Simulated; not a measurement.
### Question
BaSi in space group Cmcm (No. 63; Ba on 4c, Si on 4c) is relaxed with PBEsol in a plane-wave PAW code. What lattice parameters of the conventional cell result?

### Answer
a = 4.939 Å, b = 11.940 Å, c = 4.075 Å.

### Question
Give the free coordinates with the occupied sites.

### Answer
In one choice of origin and axes:

```tsv
atom	site	symmetry	x	y	z
Ba	4c	m2m	0.0000	0.1414	0.2500
Si	4c	m2m	0.0000	0.4421	0.2500
```

### Question
Is it a metal or does it have a gap at this level?

### Answer
No gap at this level.

The workflow started from an entry of the Crystallography Open Database (COD). Whether it is the stable phase at ambient conditions was not checked. The PBEsol relaxation kept the symmetry of its start; whether a distortion lowers the energy is not shown. Scalar-relativistic: spin–orbit coupling is off unless named, which matters more the heavier the elements.

Potentials: the later of the program's two PAW sets.
